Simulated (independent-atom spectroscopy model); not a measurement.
Simulated characterisation of GdCu₂

Density 8.767 g/cm³ (from a DFT-relaxed cell); formula mass 284 g/mol; mass fractions Gd 55.3 %, Cu 44.7 %.

**X-ray fluorescence.** Calculated with the Sherman equation for a thick sample under monochromatic light: primary fluorescence only, ideal detector. Only a fixed set of main lines is modelled (Kα, Kβ; from Sc Lℓ, Lη, Lα, Lβ1-4,6,15, Lγ1-3; from Gd Mα and Mβ, which are rough), and Siegbahn partners within 80 eV are merged at their weighted mean. Lines under 1 keV or 0.3 % are left out.

Conditions: 40 keV photons, incidence 45°, take-off 45° from the surface.

```csv
energy (keV),assignment,relative intensity,depth (μm)
5.362,Gd Lℓ,0.96,3.3
6.050,Gd Lη,0.57,4.4
6.054,"Gd Lα1,2",31.3,4.5
6.687,Gd Lβ4,10.0,5.7
6.713,Gd Lβ1,27.3,5.8
6.832,Gd Lβ3,15.1,6.0
6.867,Gd Lβ6,0.41,6.1
7.102,"Gd Lβ2,15",7.9,6.6
7.790,Gd Lγ1,3.2,3.9
8.041,"Cu Kα1,2",100.0,3.2
8.098,"Gd Lγ2,3",3.4,3.3
8.905,"Cu Kβ1,3",15.1,3.6
```

The depth is the 1/e sampling depth of each line in this geometry.

**X-ray optical constants.** Computed refractive index n = 1 − δ + iβ (Henke tables, independent atoms, no near-edge structure). The attenuation length counts photoabsorption alone, and no critical angle is given where β exceeds 0.3 δ.

```tsv
hν (eV)	δ	β	attenuation length (μm)	critical angle (°)
72.3	4.864e-02	5.183e-02	0.0263	–
91.84	3.274e-02	3.723e-02	0.0289	–
178	2.124e-02	1.691e-02	0.0328	–
676.8	1.912e-03	5.231e-04	0.279	3.54
1486.7	5.443e-04	2.996e-04	0.222	–
2984.3	1.686e-04	3.196e-05	1.03	1.05
6930.3	2.917e-05	1.589e-06	8.96	0.438
16500	5.772e-06	3.549e-07	16.8	0.195
21100	3.526e-06	1.409e-07	33.2	0.152
22162.9	3.194e-06	1.170e-07	38.0	0.145
```

The total electron density is 2.27 per Å³.

**Electron mean free paths.** Calculated: TPP-2M for λ, Dirac partial waves of free atoms for elastic scattering, and the effective attenuation length L = λ(1 − 0.738 ω), ω being the single-scattering albedo. The TPP-2M gap parameter is set to 0, which shortens the paths if the solid is an insulator. Both formulas are extrapolated above 2 keV.

TPP-2M valence count per formula unit: 31; free-electron plasmon energy 28.2 eV.

```
energy (eV)  inelastic λ (nm)  elastic (nm)  transport (nm)  albedo  attenuation length (nm)
        100             0.447         0.303            1.15   0.280                    0.354
        300             0.704         0.483            1.40   0.334                    0.530
        383             0.817         0.544            1.67   0.328                    0.619
        413             0.858         0.564            1.76   0.327                    0.651
        500             0.973         0.619            2.01   0.326                    0.739
        700              1.23         0.731            2.76   0.308                    0.949
       1400              2.05          1.04            6.06   0.253                     1.67
       8000              8.40          2.87            68.7   0.109                     7.72
```
